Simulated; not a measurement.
ZnPd (L1₀ or tetragonal B2, P4/mmm) at seven volumes, the unnamed program at the PBE level (PAW), shape and atoms relaxed at each. One row is withheld.

```
V (Å³/atom)  P (GPa)
-----------  -------
13.132             ?
13.565         10.19
13.998          4.62
14.431          0.00
14.864         -3.84
15.297         -7.01
15.730         -9.63
```

Fit the shown pressures and predict the withheld one.

P = (3/2)B₀(x^(7/2) − x^(5/2))[1 + (3/4)(B′ − 4)(x − 1)] with x = (V₀/V)^(2/3). Least squares on the six rows gives V₀ = 14.431 Å³/atom, B₀ = 140 GPa, B′ = 5.25. At V = 13.132, x = 1.0649 and P = 16.92 GPa. The run itself gave 16.89 GPa.

The workflow started from an entry of the Crystallography Open Database (COD). Whether it is the stable phase at ambient conditions was not checked. The PBE relaxation kept the symmetry of its start; its stability against distortions is not shown here. The run is not spin-polarised.

Potentials: the later of the program's two PAW sets.
